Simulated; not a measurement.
An input:

Input:
```yaml
crystal:
  lattice:
    - [4.0625275637, 0.0, 0.0]
    - [0.0, 4.0625275637, 0.0]
    - [0.0, 0.0, 11.4662148789]
  atoms:
    - { symbol: Ga, position: [0.0, 0.0, 0.7497280567] }
    - { symbol: As, position: [0.5, 0.0, 0.8748858077] }
    - { symbol: Ga, position: [0.5, 0.5, 0.0] }
    - { symbol: As, position: [0.0, 0.5, 0.1251141923] }
    - { symbol: Ga, position: [0.0, 0.0, 0.2502719433] }
    - { symbol: As, position: [0.5, 0.0, 0.3759452763] }
    - { symbol: Al, position: [0.5, 0.5, 0.5] }
    - { symbol: As, position: [0.0, 0.5, 0.6240547237] }
kpoints:
  mp_grid: { grid: [7, 7, 3] }
  band_path:
    path:
      - [[0.0, 0.0, 0.0], [0.0, 0.5, 0.0], [0.5, 0.5, 0.0], [0.0, 0.0, 0.0], [0.0, 0.0, 0.5], [0.0, 0.5, 0.5], [0.5, 0.5, 0.5], [0.0, 0.0, 0.5]]  # Γ-X-M-Γ-Z-R-A-Z
      - [[0.0, 0.5, 0.0], [0.0, 0.5, 0.5]]  # X-R
      - [[0.5, 0.5, 0.0], [0.5, 0.5, 0.5]]  # M-A
      - [VBM, CBM]
    npoints: 12
basis: { xc_grid: 2 }
hamiltonian:
  xc: pbe
  pseudopotentials: { paw: { folder: ./paw }, kind: paw }
scf:
  n_extra_bands: 16
  convergence: { dr2_threshold: 0.0000000001 }
  occupations: { method: fixed }
checkpoint: { write: static.run }
output:
  forces: true
  stress: true
  eigenvalues: true
  cutoff_correction: 700 eV
  dos:
    e_range: [-15.0, 12.0]
    de: 0.05
    nscf_kmesh: { grid: [10, 10, 4] }
    projected: { site_lists: { cell: [Al, As, Ga] } }
```

Q: How many symmetry operations and irreducible k-points will the run report?

A: 8 operations, 20 of 147 k-points.

Q: With a cutoff of 420 eV, how many plane waves at Γ?

A: 3679.

It took roughly 3 core-minutes on shared server cores.

Space group P-4m2. The start of the workflow was typed in or built on a structure type; neither database checked (COD, Materials Project) lists it. Its standing as an ambient phase is unchecked. Symmetry was held in the PBE relaxation; whether a distortion lowers the energy is not shown.

Potentials: the earlier of the program's two PAW sets.

The program is a plane-wave DFT code.
